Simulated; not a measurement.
Here is the system:

CoSi2:
```xyz
3
Lattice="0.0000 2.6575 2.6575 2.6575 0.0000 2.6575 2.6575 2.6575 0.0000" Properties=species:S:1:pos:R:3 pbc="T T T"
Co     0.0000     0.0000     0.0000
Si     1.3287     1.3287     1.3287
Si     3.9862     3.9862     3.9862
```

This is the r²SCAN-relaxed structure.

Problem. All from r²SCAN (plane waves, PAW), unless another level is named. Estimate the electronic character.

Solution. metallic (no gap).

Problem. Give the formation energy from the elements (no fitted shifts).

Solution. -0.40 eV/atom.

Problem. Predict the density of states at the Fermi level.

Solution. 0.32 states/eV per atom (mean over ±0.08 eV).

Space group Fm-3m (fluorite or antifluorite type). The r²SCAN relaxation kept the symmetry of its start; of distortions, only those at the zone centre were tested. The workflow began spin-polarised and lost its moments. The references are the lowest solids computed at this level, not always the standard phases.

Potentials: the later of the program's two PAW sets.
